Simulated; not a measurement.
Ge started on a Sn site and Ge started on a Sn site, 10.66 Å apart on the ideal sites in cubic perovskite CsSnI3, 40 atoms, charge 0

All numbers come from an electronic-structure code (PAW, plane waves, no spin–orbit coupling) at the single k point (¼, ¼, ¼) without its symmetry partners. The atoms were relaxed with PBEsol in a fixed cell; other functionals are single points on those atoms unless said otherwise. The valence top and gap of the host come from its small cell on a dense mesh, with the band extrema sought between the mesh points, lined up by the mean potential, PBEsol gap 0.15 eV, HSE06 gap 0.52 eV.

Relaxed structure:

```
CELL_PARAMETERS angstrom
12.31446 0.00000 0.00000
0.00000 12.31446 0.00000
0.00000 0.00000 12.31446
ATOMIC_POSITIONS crystal
Cs 0.00302 0.00412 0.00421
Cs 0.99996 0.00090 0.50005
Cs 0.00437 0.49679 0.00307
Cs 0.99967 0.49912 0.49948
Cs 0.49933 0.00087 0.99934
Cs 0.50148 0.99913 0.50042
Cs 0.50123 0.49933 0.00052
Cs 0.50198 0.50325 0.50228
Ge 0.24763 0.24554 0.25702
Ge 0.75834 0.75633 0.75833
Sn 0.25110 0.25067 0.75550
Sn 0.25112 0.74654 0.25140
Sn 0.25531 0.75086 0.75170
Sn 0.74778 0.25033 0.25141
Sn 0.75112 0.25453 0.75152
Sn 0.75114 0.75049 0.25635
I 0.25376 0.25321 0.00260
I 0.24630 0.24781 0.49088
I 0.24289 0.75009 0.00060
I 0.25148 0.75311 0.50028
I 0.74835 0.24694 0.00020
I 0.75475 0.24823 0.50003
I 0.75199 0.74885 0.98900
I 0.74249 0.74688 0.50064
I 0.00939 0.25212 0.24774
I 0.00021 0.25054 0.75259
I 0.00002 0.75288 0.25293
I 0.98948 0.74503 0.74381
I 0.49726 0.25212 0.25194
I 0.50023 0.24405 0.74592
I 0.49998 0.75211 0.24240
I 0.50068 0.75028 0.75185
I 0.25250 0.01047 0.24961
I 0.24527 0.00016 0.75175
I 0.25085 0.49836 0.25128
I 0.24999 0.49992 0.74783
I 0.75154 0.00046 0.24919
I 0.75069 0.98909 0.74732
I 0.75312 0.50025 0.24613
I 0.74511 0.50076 0.74907
```

Chemical potentials μ are those of reference phases of the elements at zero temperature by the same functional (the usual solids, diamond for C, grey Sn, and the molecules H2, N2, O2, F2, Cl2, Br2 and S8).

```csv
functional,E(defect) − E(host) − Σ nμ + q·E_VBM (eV),monopole (eV),alignment (eV),formation energy at E_F = VBM (eV),moment (μB),"wall time, shared host"
PBEsol,1.32,0.00,0.00,1.32,0 (no spin),36 s on NVIDIA H100 (relaxation)
HSE06,1.29,0.00,0.00,1.29,0 (no spin),63 s on NVIDIA H100
```

All elements are taken at their own reference at once; growth conditions shift these energies, within the limits that competing phases set.

The ideal cubic host may itself distort, and that gain is in these energies.

One k point and a cell of this size can leave errors of several tenths of an eV in such numbers.
